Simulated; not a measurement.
AgI (wurtzite, P6_3mc), PBEsol in a plane-wave PAW code. The conduction-band minimum lies at Γ, with 1 equivalent valley. Second derivatives d²E/dk² of the lowest band at one valley (eV·Å²), along Cartesian directions:

```
direction  d²E/dk²
---------  -------
[100]        48.48
[010]        48.48
[001]        51.46
[110]        48.48
[101]        49.99
[011]        49.99
```

Question: Find the principal effective masses, the density-of-states mass and the conductivity mass.

Answer: Off-diagonal terms follow from H_xy = H[110] − (H_xx + H_yy)/2, and m*/mₑ = 7.620 eV·Å² over each eigenvalue: 0.15, 0.16, 0.16. One valley's DOS mass (m₁m₂m₃)^(1/3) = 0.15, conductivity mass 3/(Σ 1/mᵢ) = 0.15 mₑ.

Question: What effective density of states Nc follows at 300 K for parabolic valleys?

Answer: Nc = 2.509e19 × 1 × (0.15)^(3/2) ≈ 1.5e18 cm⁻³.

The cell was relaxed with PBEsol under the symmetry of its start. The run is not spin-polarised. Spin–orbit coupling is left out wherever it is not named.

Potentials: the earlier of the program's two PAW sets. The files were generated under PBE; for other functionals the program regenerates the frozen cores, and for LDA and PBEsol the local potential too.

Edges and masses are those of Kohn–Sham bands, whose gap is no quasiparticle gap.
